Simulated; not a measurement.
Ba2YHO3 in space group I4mm (No. 107; Pearson symbol tI14) under volume change, r²SCAN in a plane-wave PAW code, shape and atoms relaxed at each volume.

```
V (Å³/atom)  E − E(relaxed) (meV/atom)  P (GPa)  gap on the k-mesh (eV)
-----------  -------------------------  -------  ----------------------
16.983                            44.7     9.29                    4.01
17.543                            18.7     5.68                    4.08
18.103                             4.4     2.60                    4.13
18.662                             0.0     0.00                    4.16
19.222                             4.0    -2.20                    4.18
19.782                            15.0    -4.05                    4.14
20.342                            31.9    -5.59                    4.08
```

Q: What does a third-order Birch–Murnaghan fit give for V₀, B₀ and B′?

A: V₀ = 18.66 Å³/atom, B₀ = 79.3 GPa, B′ = 4.6.

The start of the workflow was typed in or built on a structure type; neither database checked (COD, Materials Project) lists it. Its standing as an ambient phase is unchecked. Symmetry was held in the r²SCAN relaxation; its stability against distortions is not shown here. No spin polarisation was allowed. Spin–orbit coupling is left out wherever it is not named.

Potentials: the earlier of the program's two PAW sets. The files were generated under PBE; for other functionals the program regenerates the frozen cores, and for LDA and PBEsol the local potential too.
